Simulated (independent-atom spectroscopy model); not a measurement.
## Ca₇H₁₂Cl₂: core-loss edges

Material: Ca₇H₁₂Cl₂, density 2.188 g/cm³ (from a DFT-relaxed cell). Simulated for a thin specimen: atoms × partial cross section (first Born approximation, Dirac-Hartree-Slater continuum), single scattering, no white lines or giant resonances. Listed are K, p, d and f edges from 35 to 3200 eV; where a pair is split by more than 0.35 of the window only the lower edge is given, and overlap of windows is ignored.

Input settings:

```yaml
task: "eels"
elements: ["Ca", "H", "Cl"]
counts: [7, 12, 2]
density: 2.188   # g/cm^3
beam_energy: 100   # keV
collection_angle: 10   # mrad
window: 50   # eV
```

Conditions: 100 keV beam, collection semi-angle 10 mrad, window 50 eV.

```
edge (eV)  assignment  relative intensity  cross section (b)
      200     Cl L2,3                96.1              25800
      346     Ca L2,3               100.0               7680
```

Problem. How do the shares of the listed intensity compare with the atomic fractions?

Solution. Ca: 51.0 % of the intensity, 33.3 % of the atoms; Cl: 49.0 % of the intensity, 9.5 % of the atoms. Partial cross sections fall steeply with edge energy. No peak is listed for H (not excited, outside the range or under the cut).
